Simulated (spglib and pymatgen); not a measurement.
# FeAs$_{2}$: a form to analyse

```
CELL_PARAMETERS angstrom
      5.24610     0.00000     0.00000
      0.00000     5.96022     0.00000
      0.00000     0.00000     2.87388
ATOMIC_POSITIONS crystal
  Fe 0.00000 0.00000 0.00000
  Fe 0.50000 0.50000 0.50000
  As 0.17883 0.36277 0.00000
  As 0.82117 0.63723 0.00000
  As 0.67883 0.13723 0.50000
  As 0.32117 0.86277 0.50000
```

Question: Give the reciprocal lattice vectors (with 2π) and the volume of the Brillouin zone.

Answer: rows in 1/Å:
```
1.1977  0.0000  0.0000
0.0000  1.0542  0.0000
0.0000  0.0000  2.1863
```

Zone volume 2.760 Å⁻³.

Question: How many irreducible k-points remain of a Γ-centred 4×4×8 mesh, with time reversal?

Answer: 45 of 128.

Structure: Materials Project mp-2008, relaxed with DFT. (spglib and pymatgen; tolerance 0.01 Å.)
